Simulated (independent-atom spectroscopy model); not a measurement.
Simulated without chemical shifts from Dirac-Slater cross sections, dipole angular factors and TPP-2M paths; analyser transmission is flat. The TPP-2M gap parameter is set to 0, which shortens the paths if the solid is an insulator. At this photon energy non-dipole terms are ignored and TPP-2M is extrapolated. Listed are full shells bound by more than 14 eV, with kinetic energy above 150 eV and area above 1 % of the strongest (a doublet is listed only if both partners pass the cuts on binding and kinetic energy, and then whole if its stronger partner passes 1 %); Auger lines and the 2s levels of N, O and F are left out, and shallow levels are bands in real solids. Conditions: photon energy 5414.7 eV, 60° between source and analyser; density 18.348 g/cm³.

**Question.** Which composition gives this spectrum?

```csv
binding energy (eV),relative intensity
48.0,4.7
60.8,3.8
63.0,2.7
63.8,3.1
85.4,5.1
92.5,3.9
95.2,2.6
182.0,5.5
229.0,2.7
290.0,2.3
296.3,25.0
311.9,18.7
333.1,8.0
342.4,6.5
495.8,27.3
577.8,14.4
675.2,25.8
691.1,11.8
712.1,19.2
966.4,20.6
1168.0,9.4
1330.0,7.1
2040.0,100.0
2116.0,72.8
2551.0,75.6
2909.0,34.2
3174.0,22.5
3332.0,72.5
3491.0,50.6
4046.0,30.5
4830.0,6.6
5182.0,2.7
```

In this model the signal per atom, relative to the largest, is 0.690 for the peak at 2040.0, 1.00 for the peak at 3332.0.

A. ThIr₅
B. Th₇Ir₃
C. ThIr
D. ThIr₂

**Answer.** D. Assignments: 48.0 Ir 5p3/2, 60.8 Ir 4f7/2, 63.0 Ir 5p1/2, 63.8 Ir 4f5/2, 85.4 Th 5d5/2, 92.5 Th 5d3/2, 95.2 Ir 5s, 182.0 Th 5p3/2, 229.0 Th 5p1/2, 290.0 Th 5s, 296.3 Ir 4d5/2, 311.9 Ir 4d3/2, 333.1 Th 4f7/2, 342.4 Th 4f5/2, 495.8 Ir 4p3/2, 577.8 Ir 4p1/2, 675.2 Th 4d5/2, 691.1 Ir 4s, 712.1 Th 4d3/2, 966.4 Th 4p3/2, 1168.0 Th 4p1/2, 1330.0 Th 4s, 2040.0 Ir 3d5/2, 2116.0 Ir 3d3/2, 2551.0 Ir 3p3/2, 2909.0 Ir 3p1/2, 3174.0 Ir 3s, 3332.0 Th 3d5/2, 3491.0 Th 3d3/2, 4046.0 Th 3p3/2, 4830.0 Th 3p1/2, 5182.0 Th 3s. Intensity over signal per atom gives Ir 100.0/0.690 ≈ 150, Th 72.5/1.00 ≈ 73, in the ratio 2 : 1.
